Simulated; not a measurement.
A starting guess for Te:

```xyz
3
Lattice="4.4560 0.0000 0.0000 -2.2280 3.8590 0.0000 0.0000 0.0000 5.9210" Properties=species:S:1:pos:R:3 pbc="T T T"
Te     1.1746     0.0000     1.9737
Te    -0.5873     1.0172     3.9473
Te     1.6407     2.8418     0.0000
```

Task: What pressure and largest force component does PBEsol in a plane-wave PAW code find here?

Result: -0.3 GPa and 0.25 eV/Å.

Task: Cell and atoms are relaxed under the start's symmetry. What changes?

Result: The volume shrinks by 5.2 % and the energy changes by -13 meV/atom; space group P3_121. Structure at the end of this first relaxation, on a coarse k-mesh:
```xyz
3
Lattice="4.3235 0.0000 0.0000 -2.1617 3.7442 0.0000 0.0000 0.0000 5.9640" Properties=species:S:1:pos:R:3 pbc="T T T"
Te     1.2182     0.0000     1.9880
Te    -0.6091     1.0550     3.9760
Te     1.5526     2.6892     0.0000
```

The PBEsol relaxation kept the symmetry of its start. A crystal of weakly bound chains computed without a dispersion correction: the cell and the soft elastic constants depend strongly on that. Spin–orbit coupling is left out wherever it is not named.

Potentials: the earlier of the program's two PAW sets. The files were generated under PBE; for other functionals the program regenerates the frozen cores, and for LDA and PBEsol the local potential too.
